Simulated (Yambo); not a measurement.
Yambo run on NaNO₃ (space group R-3c, No. 167). The wavefunctions are LDA (pw.x of Quantum ESPRESSO, ONCV potentials, scalar-relativistic) ones on a 2×2×2 mesh (32 occupied bands); a = 6.169 Å, b = 6.169 Å, c = 6.169 Å, α = 48.31°, β = 48.31°, γ = 48.31°.

Yambo input:

```
rim_cut
gw0
dyson
el_el_corr
HF_and_locXC
ppa
em1d
RandQpts= 1000000
RandGvec= 1 Ry
FFTGvecs= 10 Ry
EXXRLvcs= 88 Ry
VXCRLvcs= 352 Ry
Chimod= "HARTREE"
% BndsRnXp
 3 | 183 |
%
NGsBlkXp= 7 Ry
% LongDrXp
 1.0 | 1.0 | 1.0 |
%
PPAPntXp= 27.2114 eV
% GbndRnge
 1 | 183 |
%
GTermKind= "BG"
DysSolver= "n"
ExtendOut
% QPkrange
 1 | 1 | 32 | 33 |
 2 | 2 | 32 | 32 |
%
```

k points by index: 1 = Γ, 2 = L.

Resulting energies as the program prints them:

```
#    K-point    Band    Eo [eV]    E [eV]    E-Eo [eV]    Vxc [eV]    Vnlxc [eV]    Sc|Eo [eV]    Sc|E [eV]    dSc/dw|Eo [eV]    Re(Z)    Im(Z)
#
    1    32    -0.275088    -1.617461    -1.342373    -15.04168    -19.14258    2.557484    2.758519    -4.074931    0.869753    -0.884806E-3
    1    33    2.955710    5.495633    2.539924    -13.56543    -8.594057    -2.070093    -2.431454    -3.871350    0.875449    -0.763680E-3
    2    32    0.000000    -1.225179    -1.225179    -15.29454    -19.21100    2.510847    2.691276    -4.007054    0.871644    -0.851425E-3
```
(The two width columns are left out.) Convergence of these settings isn't established.

Geometry of the Materials Project entry, not relaxed at this level.
